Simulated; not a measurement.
The relaxed structure here is a generated cell of GaSb: the first start was made by a random draw of sites in a space group, and the end was not matched to a known phase here, so it may be hypothetical. Known forms of GaSb include space group No. 216.

The end point of a relaxation of GaSb. Method: r2SCAN (plane waves to 500 eV, PAW, scalar-relativistic).

```
CELL_PARAMETERS angstrom
      2.02960     1.17179     3.31553
     -2.02960     1.17179     3.31553
      0.00000    -2.34359     3.31553
ATOMIC_POSITIONS crystal
  Ga 0.50000 0.50000 0.50000
  Sb 0.00000 0.00000 0.00000
```

Determine the symmetry and give the standard cell with its independent sites.

Space group Fm-3m (No. 225); a = b = c = 5.741 Å, α = β = γ = 90.00°

```json
[
 {"atom": "Ga", "site": "4b", "symmetry": "m-3m", "x": "0.5000", "y": "0.5000", "z": "0.5000"},
 {"atom": "Sb", "site": "4a", "symmetry": "m-3m", "x": "0.0000", "y": "0.0000", "z": "0.0000"}
]
```

This is the rock salt type.

Give the shortest distances between elements (the closest pairs, up to four, under 3.6 Å).

Ga–Sb 2.87 Å.

```yaml
volume_per_atom: 23.66 Å³
density: 6.72 g/cm³
band_gap: zero (metallic)
Density of states at the Fermi level: about 0.60 states/eV/atom (0.05 eV Fermi–Dirac broadening, 14×14×14 k-mesh)
```

No spin polarisation in the result.

The run could not lose the symmetry of its start, so the end can be a saddle point.
